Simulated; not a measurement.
CaTiO3 (R3c), relaxed with PBE (plane waves, PAW): a = 5.458 Å, b = 5.458 Å, c = 13.601 Å, α = 90.00°, β = 90.00°, γ = 120.00°.

```
Quantity              Result
--------------------  ------
gap (eV)                2.99
ΔH_f (eV/atom)         -3.12
B₀ by P(V) fit (GPa)     115
```

The same phase is relaxed and computed with PBEsol in the same code. What are the cell and these values now?

a = b = 5.3993 Å, c = 13.3270 Å, α = β = 90.00°, γ = 120.00°.

gap (eV): 2.85
ΔH_f (eV/atom): -3.20
B₀ by P(V) fit (GPa): 142

Typed or built starts, not in the databases checked: CaTiO3, R3c (Ca on 6a, Ti on 6a, O on 18b). Began spin-polarised and lost the moments: CaTiO3, R3c (Ca on 6a, Ti on 6a, O on 18b) with PBE; CaTiO3, R3c (Ca on 6a, Ti on 6a, O on 18b) with PBEsol. All cells were relaxed under the symmetry of their starts (and spin orders); stability against distortions was not tested throughout.

Potentials: the later of the program's two PAW sets.

The program is a plane-wave DFT code.

Formation energies count from the lowest solids of the elements computed at the same level, not from gases.
